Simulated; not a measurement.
A starting guess for Pd:

```yaml
crystal:
  lattice:
    - [0.00000, 1.94500, 1.94500]
    - [1.94500, 0.00000, 1.94500]
    - [1.94500, 1.94500, 0.00000]
  atoms:
    - { symbol: Pd, position: [0.00000, 0.00000, 0.00000] }
```

Question: What pressure does plane-wave PAW PBEsol find here?

Answer: -2.1 GPa.

Question: Cell and atoms are relaxed under the start's symmetry. What changes?

Answer: The volume shrinks by 1.0 % and the energy changes by -1 meV/atom; space group Fm-3m. Structure at the end of this first relaxation, on a 14×14×14 k-mesh:
```yaml
crystal:
  lattice:
    - [0.00000, 1.93835, 1.93835]
    - [1.93835, 0.00000, 1.93835]
    - [1.93835, 1.93835, 0.00000]
  atoms:
    - { symbol: Pd, position: [0.00000, 0.00000, 0.00000] }
```

Symmetry was held in the PBEsol relaxation. The run is not spin-polarised.

Potentials: the later of the program's two PAW sets.
